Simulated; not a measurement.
Input:

Input:
```yaml
crystal:
  lattice:
    - [2.946772255, 0.0, 0.0]
    - [-1.4733861275, 2.551979632, 0.0]
    - [0.0, 0.0, 13.20895]
  atoms:
    - { symbol: Si, position: [0.3333333333, 0.6666666667, 0.75] }
    - { symbol: Si, position: [0.6666666667, 0.3333333333, 0.25] }
    - { symbol: Ta, position: [0.3333333333, 0.6666666667, 0.086] }
    - { symbol: Ta, position: [0.6666666667, 0.3333333333, 0.586] }
    - { symbol: Ta, position: [0.6666666667, 0.3333333333, 0.914] }
    - { symbol: Ta, position: [0.3333333333, 0.6666666667, 0.414] }
    - { symbol: N, position: [0.0, 0.0, 0.0] }
    - { symbol: N, position: [0.0, 0.0, 0.5] }
kpoints:
  mp_grid: { grid: [9, 9, 2] }
basis: { xc_grid: 2 }
hamiltonian:
  xc: pbe
  pseudopotentials: { paw: { folder: ./paw }, kind: paw }
scf:
  occupations: { method: gaussian, width: 0.05 }
relax:
  f_tol: 0.02
  max_steps: 150
  cell: {}
output: { eigenvalues: true }
```

Output (shortened):

```
Pseudopotential: Si, paw, valence charge 4
Pseudopotential: Ta, paw, valence charge 13
Pseudopotential: N, paw, valence charge 5
Functional definition: PBE
Crystal: 8 atoms, lattice volume = 99.333 Å³
Basis set: ecut = 420 eV, 1905 PW (Γ), exchange–correlation on 40×40×180 points (8 copies of the dense FFT grid, shifted against one another)
Bands: 43, of which v1, the nominal top of the filled ones, is band 35 counted from 1 (34 counted from 0)
Symmetry: 24 space group operations
Space group: P63/mmc (ITA 194), of the structure as read, at distance tolerance 4.6e-5 Å
k-points: 24 of 162
SCF 1 converged in 7 iterations: F = -41774.648659 eV  dr2 = 8.71e-9
relax step   1: F+E_penalty+E_count = -41774.64865903 eV  Δ(F+E_penalty+E_count) = +0.000e0 eV  max|allowed force component| = 4.436e0 eV/Å  Δτ_max = 0.0000 Å  P = +37.029 GPa  Ω = 99.333 Å³  (7 SCF iters, dr2 threshold 1.00e-7 eV, accepted)
Crystal: 8 atoms, lattice volume = 109.119 Å³
Basis set: ecut = 420 eV, 2109 PW (Γ), exchange–correlation on 40×40×180 points (8 copies of the dense FFT grid, shifted against one another)
the search or the solves at the SCF's close seem to have found levels that the self-consistency loop had missed (the run counts 1) …
SCF 2 converged in 7 iterations: F = -41776.729577 eV  dr2 = 4.05e-8
relax step   2: F+E_penalty+E_count = -41776.72957742 eV  Δ(F+E_penalty+E_count) = -2.081e0 eV  max|allowed force component| = 1.235e0 eV/Å  Δτ_max = 0.0847 Å  P = +0.370 GPa  Ω = 109.119 Å³  energy of the carried Pulay correction = -7.735e-3 eV  (7 SCF …
Crystal: 8 atoms, lattice volume = 104.753 Å³
Basis set: ecut = 420 eV, 2035 PW (Γ), exchange–correlation on 40×40×180 points (8 copies of the dense FFT grid, shifted against one another)
the search or the solves at the SCF's close seem to have found levels that the self-consistency loop had missed (the run counts 1) …
SCF 3 converged in 7 iterations: F = -41776.905941 eV  dr2 = 1.15e-8
relax step   3: F+E_penalty+E_count = -41776.90594089 eV  Δ(F+E_penalty+E_count) = -1.764e-1 eV  max|allowed force component| = 4.414e-2 eV/Å  Δτ_max = 0.1030 Å  P = +7.496 GPa  Ω = 104.753 Å³  energy of the carried Pulay correction = -4.376e-3 eV  (7 SCF …
Crystal: 8 atoms, lattice volume = 107.490 Å³
Basis set: ecut = 420 eV, 2071 PW (Γ), exchange–correlation on 40×40×180 points (8 copies of the dense FFT grid, shifted against one another)
SCF 4 converged in 6 iterations: F = -41776.979238 eV  dr2 = 4.28e-8
relax step   4: F+E_penalty+E_count = -41776.97923811 eV  Δ(F+E_penalty+E_count) = -7.330e-2 eV  max|allowed force component| = 2.356e-2 eV/Å  Δτ_max = 0.0194 Å  P = +1.185 GPa  Ω = 107.490 Å³  energy of the carried Pulay correction = -6.498e-3 eV  (6 SCF …
Crystal: 8 atoms, lattice volume = 108.478 Å³
Basis set: ecut = 420 eV, 2095 PW (Γ), exchange–correlation on 40×40×180 points (8 copies of the dense FFT grid, shifted against one another)
SCF 5 converged in 6 iterations: F = -41777.003927 eV  dr2 = 2.25e-8
relax step   5: F+E_penalty+E_count = -41777.00392674 eV  Δ(F+E_penalty+E_count) = -2.469e-2 eV  max|allowed force component| = 1.204e-1 eV/Å  Δτ_max = 0.0107 Å  P = -0.357 GPa  Ω = 108.478 Å³  energy of the carried Pulay correction = -7.251e-3 eV  (6 SCF …
Crystal: 8 atoms, lattice volume = 109.058 Å³
Basis set: ecut = 420 eV, 2129 PW (Γ), exchange–correlation on 40×40×180 points (8 copies of the dense FFT grid, shifted against one another)
SCF 6 converged in 6 iterations: F = -41777.070988 eV  dr2 = 1.28e-8
relax step   6: F+E_penalty+E_count = -41777.07098846 eV  Δ(F+E_penalty+E_count) = -6.706e-2 eV  max|allowed force component| = 1.642e-1 eV/Å  Δτ_max = 0.0159 Å  P = -0.585 GPa  Ω = 109.058 Å³  energy of the carried Pulay correction = -7.689e-3 eV  (6 SCF …
Crystal: 8 atoms, lattice volume = 110.023 Å³
Basis set: ecut = 420 eV, 2187 PW (Γ), exchange–correlation on 40×40×180 points (8 copies of the dense FFT grid, shifted against one another)
SCF 7 converged in 6 iterations: F = -41777.006957 eV  dr2 = 1.06e-7
relax step   7: F+E_penalty+E_count = -41777.00695731 eV  Δ(F+E_penalty+E_count) = +6.403e-2 eV  max|allowed force component| = 6.703e-1 eV/Å  Δτ_max = 0.0478 Å  P = +0.493 GPa  Ω = 110.023 Å³  energy of the carried Pulay correction = -8.414e-3 eV  (6 SCF …
Crystal: 8 atoms, lattice volume = 109.208 Å³
Basis set: ecut = 420 eV, 2153 PW (Γ), exchange–correlation on 40×40×180 points (8 copies of the dense FFT grid, shifted against one another)
SCF 8 converged in 9 iterations: F = -41777.111149 eV  dr2 = 2.14e-11
relax step   8: F+E_penalty+E_count = -41777.11114934 eV  Δ(F+E_penalty+E_count) = -4.016e-2 eV  max|allowed force component| = 6.953e-2 eV/Å  Δτ_max = 0.0095 Å  P = +0.041 GPa  Ω = 109.208 Å³  energy of the carried Pulay correction = -7.802e-3 eV  (9 SCF iters, accepted)
Crystal: 8 atoms, lattice volume = 109.564 Å³
Basis set: ecut = 420 eV, 2175 PW (Γ), exchange–correlation on 40×40×180 points (8 copies of the dense FFT grid, shifted against one another)
SCF 9 converged in 6 iterations: F = -41777.098398 eV  dr2 = 7.70e-9
relax step   9: F+E_penalty+E_count = -41777.09839752 eV  Δ(F+E_penalty+E_count) = +1.275e-2 eV  max|allowed force component| = 1.346e-1 eV/Å  Δτ_max = 0.0101 Å  P = +0.139 GPa  Ω = 109.564 Å³  energy of the carried Pulay correction = -8.070e-3 eV  (6 SCF …
Crystal: 8 atoms, lattice volume = 109.416 Å³
Basis set: ecut = 420 eV, 2177 PW (Γ), exchange–correlation on 40×40×180 points (8 copies of the dense FFT grid, shifted against one another)
SCF 10 converged in 8 iterations: F = -41777.116254 eV  dr2 = 2.96e-12
relax step  10: F+E_penalty+E_count = -41777.11625373 eV  Δ(F+E_penalty+E_count) = -5.104e-3 eV  max|allowed force component| = 2.001e-2 eV/Å  Δτ_max = 0.0039 Å  P = -0.088 GPa  Ω = 109.416 Å³  energy of the carried Pulay correction = -7.959e-3 eV  (8 SCF iters, accepted)
Crystal: 8 atoms, lattice volume = 109.394 Å³
SCF 11 converged in 5 iterations: F = -41777.116312 eV  dr2 = 1.63e-8
relax step  11: F+E_penalty+E_count = -41777.11631153 eV  Δ(F+E_penalty+E_count) = -5.779e-5 eV  max|allowed force component| = 8.170e-3 eV/Å  Δτ_max = 0.0013 Å  P = -0.083 GPa  Ω = 109.394 Å³  energy of the carried Pulay correction = -7.942e-3 eV  (5 SCF …
Crystal: 8 atoms, lattice volume = 109.357 Å³
SCF 12 converged in 5 iterations: F = -41777.116359 eV  dr2 = 9.81e-10
relax step  12: F+E_penalty+E_count = -41777.11635930 eV  Δ(F+E_penalty+E_count) = -4.778e-5 eV  max|allowed force component| = 9.329e-4 eV/Å  Δτ_max = 0.0003 Å  P = +0.003 GPa  Ω = 109.357 Å³  energy of the carried Pulay correction = -7.914e-3 eV  (5 SCF …
Crystal: 8 atoms, lattice volume = 109.357 Å³
Basis set: ecut = 420 eV, 2177 PW (Γ), exchange–correlation on 48×48×162 points (8 copies of the dense FFT grid, shifted against one another)
SCF 13 converged in 7 iterations: F = -41777.150061 eV  dr2 = 2.17e-12
relax step  13: F+E_penalty+E_count = -41777.15006063 eV  Δ(F+E_penalty+E_count) = -3.370e-2 eV  max|allowed force component| = 1.965e-3 eV/Å  Δτ_max = 0.0000 Å  P = +0.385 GPa  Ω = 109.357 Å³  stress off target by 5.66e-1 GPa  SCF on the basis re-selected at …
Crystal: 8 atoms, lattice volume = 109.555 Å³
SCF 14 converged in 4 iterations: F = -41777.150593 eV  dr2 = 5.28e-7
relax step  14: F+E_penalty+E_count = -41777.15059344 eV  Δ(F+E_penalty+E_count) = -5.328e-4 eV  max|allowed force component| = 2.180e-3 eV/Å  Δτ_max = 0.0006 Å  P = +0.032 GPa  Ω = 109.555 Å³  energy of the carried Pulay correction = -1.548e-4 eV  (4 SCF …
Crystal: 8 atoms, lattice volume = 109.555 Å³
SCF 15 converged in 6 iterations: F = -41777.150755 eV  dr2 = 6.39e-12
relax step  15: F+E_penalty+E_count = -41777.15075520 eV  Δ(F+E_penalty+E_count) = -1.618e-4 eV  max|allowed force component| = 2.707e-3 eV/Å  Δτ_max = 0.0000 Å  P = +0.033 GPa  Ω = 109.555 Å³  stress off target by 4.75e-2 GPa  SCF on the basis re-selected at …
SCF converged after 6 iterations
Free energy (F): -41777.150755 eV
Harris-Foulkes:  -41777.150755 eV  (|F-HF|=2.91e-11)
Internal energy: -41777.146884 eV  (E = F + TS)
E sigma→0 (E₀):  -41777.148820 eV
Entropy (-TS):   -0.003871 eV (-0.484 meV/atom)
Fermi energy:    17.473030 eV
--- Per-component energies (eV) ---
  E_band       = -411.712901
  E_kinetic    = 1919.108706
  E_local      = -3522.027879  (includes V_loc(G=0)·N_el)
  E_nonlocal   = 71.276642
  E_hartree    = 1380.943642
  E_xc         = -1520.608329
  E_vxc        = -1186.176660  (∫ρ·V_xc dr)
  E_paw        = -34497.898498  (= ΣΔE_a)
  E_vpaw       = -455.783025  (= ΣTr[D̂ρ^β])
  E_aug_tail   = 0.002062  (compensation charges beyond the density's cutoff)
  E_ewald      = -5607.943230
  E_smearing   = -0.003871  (= −TS)
  E_closure    =  0.000000  (closes the sum)
  Σ components = -41777.150755   (vs F -41777.150755, Δ=0.00e0)
--- Forces (eV/Å), atoms counted from 1 ---
  atom   1  Si     0.00000000     0.00000000     0.00000000
  atom   2  Si     0.00000000     0.00000000     0.00000000
  atom   3  Ta     0.00000000     0.00000000     0.00270691
  atom   4  Ta     0.00000000     0.00000000     0.00270691
  atom   5  Ta     0.00000000     0.00000000    -0.00270691
  atom   6  Ta     0.00000000     0.00000000    -0.00270691
  atom   7  N      0.00000000     0.00000000     0.00000000
  atom   8  N      0.00000000     0.00000000     0.00000000
  max |Σ_I F_I| component: 5.09e-17 eV/Å
--- Stress (GPa, compression-positive) ---
        0.047530       0.000000       0.000000
        0.000000       0.047530       0.000000
        0.000000       0.000000       0.003947
  P = ⅓ Tr σ = 0.0330 GPa (0.330 kbar)
--- Band table (eV; the first three rows and the last of 24) ---
  k-point 0: bands = ["-51.2875", "-51.2868", "-51.2369", "-51.2362", "-18.1856", "-18.1509", "-17.6938", "-17.6938", "-17.6915", "-17.6915", "-17.6171", "-17.6043", "-17.6043", "-17.6020", "-17.6020", "-17.5783", "0.0692", "0.1375", "6.4002", "7.0662", …
  k-point 1: bands = ["-51.2872", "-51.2872", "-51.2365", "-51.2365", "-18.1689", "-18.1689", "-17.6927", "-17.6927", "-17.6927", "-17.6927", "-17.6031", "-17.6031", "-17.6031", "-17.6031", "-17.5971", "-17.5971", "0.1030", "0.1030", "6.6706", "6.6706", …
  k-point 2: bands = ["-51.2836", "-51.2829", "-51.2357", "-51.2350", "-18.1717", "-18.1388", "-17.7664", "-17.7591", "-17.7132", "-17.7110", "-17.6459", "-17.6414", "-17.6078", "-17.6055", "-17.6007", "-17.5680", "0.1758", "0.2312", "6.6356", "7.1059", …
  k-point 23: bands = ["-51.2379", "-51.2379", "-51.2373", "-51.2373", "-18.0947", "-18.0947", "-18.0577", "-18.0577", "-18.0510", "-18.0510", "-17.8278", "-17.8278", "-17.6743", "-17.6743", "-17.6552", "-17.6552", "0.8508", "0.8508", "9.6474", "9.6474", …
--- Relaxed structure (13 steps of the walk, 11 accepted, 2 SCFs on fresh bases) ---
  F+E_penalty+E_count = -41777.15075520 eV   max|allowed force component| = 2.707e-3 eV/Å   (the final SCF, on the basis selected at the relaxed cell)
  cell:  # Å, volume = 109.5554 Å³
    - [3.2361457131413682, 0.0, 0.0]
    - [-1.6180728565706841, 2.802584397928534, 0.0]
    - [0.0, 0.0, 12.079443521508178]
  atoms:
    - { symbol: Si, position: [0.3333333333333333, 0.6666666666666666, 0.75] }
    - { symbol: Si, position: [0.6666666666666666, 0.3333333333333333, 0.25000000000000006] }
    - { symbol: Ta, position: [0.3333333333333333, 0.6666666666666666, 0.09573722300700854] }
    - { symbol: Ta, position: [0.6666666666666666, 0.3333333333333333, 0.5957372230070085] }
    - { symbol: Ta, position: [0.6666666666666666, 0.3333333333333333, 0.9042627769929914] }
    - { symbol: Ta, position: [0.3333333333333333, 0.6666666666666666, 0.4042627769929916] }
    - { symbol: N, position: [0.0, 0.0, -5.2531759934795915e-19] }
    - { symbol: N, position: [0.0, 0.0, 0.5000000000000001] }
```

Cost: roughly 2.5 core-minutes on shared cores.

Space group P6_3/mmc. The start of the workflow was typed in or built on a structure type; neither database checked (COD, Materials Project) lists it. Whether it is the stable phase at ambient conditions was not checked. Symmetry was held in the PBE relaxation; whether a distortion lowers the energy is not shown. No spin polarisation was allowed. Scalar-relativistic: spin–orbit coupling is off unless named, which matters more the heavier the elements.

Potentials: the earlier of the program's two PAW sets.

The program is a plane-wave DFT code.
